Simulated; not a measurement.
**Energy against volume for ZnGeP2 (chalcopyrite)**

ZnGeP2 (chalcopyrite)

```cif
data_Ge4P8Zn4
_chemical_formula_sum 'Zn4 Ge4 P8'
_space_group_name_H-M_alt 'I-42d'
_space_group_IT_number 122
_space_group_name_Hall 'I -4 2bw'
_cell_length_a 5.42419
_cell_length_b 5.42419
_cell_length_c 10.70946
_cell_angle_alpha 90.000
_cell_angle_beta 90.000
_cell_angle_gamma 90.000
loop_
_atom_site_label
_atom_site_type_symbol
_atom_site_symmetry_multiplicity
_atom_site_Wyckoff_symbol
_atom_site_fract_x
_atom_site_fract_y
_atom_site_fract_z
_atom_site_occupancy
Zn1 Zn 4 a 0.00000 0.00000 0.00000 1
Ge1 Ge 4 b 0.00000 0.00000 0.50000 1
P1 P 8 d 0.25000 0.24833 0.37500 1
```
(The calculation used a cell of 8 atoms; values per cell refer to that cell.)

E(V) scan at fixed shape, V₀ the volume above. The atoms relax within the cell's symmetry.

The numbers are results of PBEsol (plane waves to 420 eV, PAW, scalar-relativistic), not measurements. k mesh 9×9×9 (Γ-centred), Fermi-Dirac smearing 0.05 eV. Energies are smeared free energies. Compression counts positive. With the shape held, the modulus is that of even scaling; a crystal free to change shape is softer. Relaxed ZnGeP2 has the space group of a phase filed in the COD or a table of measured cells, and wasn't matched to it further. ZnGeP2 was relaxed with its symmetry unable to fall. The zero of ΔE is the relaxed starting cell.

```csv
V/V₀,ΔE (meV/atom),P (GPa)
0.940,20.7,5.93
0.950,14.1,4.80
0.960,8.8,3.73
0.970,4.9,2.72
0.980,2.1,1.77
0.990,0.5,0.86
1.000,0.0,0.00
1.010,0.5,-0.81
1.020,2.0,-1.57
1.030,4.4,-2.30
1.040,7.6,-2.99
1.050,11.7,-3.63
1.060,16.5,-4.25
```

Read from the data:

- Pressure at the smallest volume = 5.93 GPa
- Energy cost of the largest compression = 20.7 meV/atom
- Energy cost of the largest expansion = 16.5 meV/atom
- Bulk modulus at fixed cell shape B₀ (third-order Birch-Murnaghan fit) = 83.3 GPa
- Pressure derivative B₀′ (fit) = 4.5
- Equilibrium volume of the fit = 19.69 Å³/atom
- Pressure for 5 % compression (fit) = 4.8 GPa

The 13 points together took roughly 23 core-minutes.

(A scan under strain: stresses follow from slopes of the energy per volume, elastic moduli from its curvatures.)
